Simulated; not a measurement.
CoSi:
```xyz
8
Lattice="4.3829 0.0000 0.0000 0.0000 4.3829 0.0000 0.0000 0.0000 4.3829" Properties=species:S:1:pos:R:3 pbc="T T T"
Co     0.6386     0.6386     0.6386
Co     1.5529     3.7444     2.8301
Co     2.8301     1.5529     3.7444
Co     3.7444     2.8301     1.5529
Si     3.6976     3.6976     3.6976
Si     2.8768     0.6854     1.5061
Si     1.5061     2.8768     0.6854
Si     0.6854     1.5061     2.8768
```

Relaxed with r²SCAN.

Decompose the optical modes at the zone centre into irreducible representations, and say which are infrared and Raman allowed.

Point group 23: Γ_opt = 2A + 2E + 5T. Infrared: T. Raman: A, E, T.

Assign frequencies (DFPT, the unnamed program at the r²SCAN level (PAW)).

A 205, E 224, T 238, T 262, T 327, E 329, T 367, A 381, T 441 cm⁻¹.

Space group P2_13. The cell was relaxed with r²SCAN under the symmetry of its start. The workflow began spin-polarised and lost its moments. As this level gives no gap, phonon frequencies hold no LO–TO term and depend on the k-mesh and smearing (Fermi–Dirac, 0.1 eV here).

Potentials: the later of the program's two PAW sets.
